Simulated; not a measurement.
YF3:
Space group Pnma (No. 62); a = 6.376 Å, b = 6.863 Å, c = 4.376 Å, α = β = γ = 90.00°

| atom | site | symmetry | x | y | z |
|---|---|---|---|---|---|
| Y | 4c | .m. | 0.3689 | 0.2500 | 0.0620 |
| F | 8d | 1 | 0.1653 | 0.0632 | 0.3796 |
| F | 4c | .m. | 0.0226 | 0.2500 | 0.9118 |

Relaxed at zero pressure with r²SCAN in a plane-wave PAW code.

The volume is raised by 6 % and shape and atoms relax at that volume. What pressure results, and how do the axes share the change?

-3.0 GPa; a -2.1 %, b 0.7 %, c 7.5 %; the energy rises by 10 meV/atom.

The gap sampled on the k-mesh is 8.67 eV before. And after?

8.40 eV.

Give the new structure.


Space group Pnma (No. 62); a = 6.245 Å, b = 6.911 Å, c = 4.704 Å, α = β = γ = 90.00°

```json
[
 {"atom": "Y", "site": "4c", "symmetry": ".m.", "x": "0.3651", "y": "0.2500", "z": "0.0423"},
 {"atom": "F", "site": "8d", "symmetry": "1", "x": "0.1613", "y": "0.0638", "z": "0.3534"},
 {"atom": "F", "site": "4c", "symmetry": ".m.", "x": "0.0341", "y": "0.2500", "z": "0.8764"}
]
```

The phase is kept; no other phase was compared at this pressure.

The workflow started from a Materials Project entry (that database holds measured and hypothetical structures alike); the Crystallography Open Database files this formula in space group No. 62, but the cells were not matched. Its standing as an ambient phase is unchecked. The r²SCAN relaxation kept the symmetry of its start; its stability against distortions is not shown here. The run is not spin-polarised. Scalar-relativistic: spin–orbit coupling is off unless named, which matters more the heavier the elements.

Potentials: the later of the program's two PAW sets.
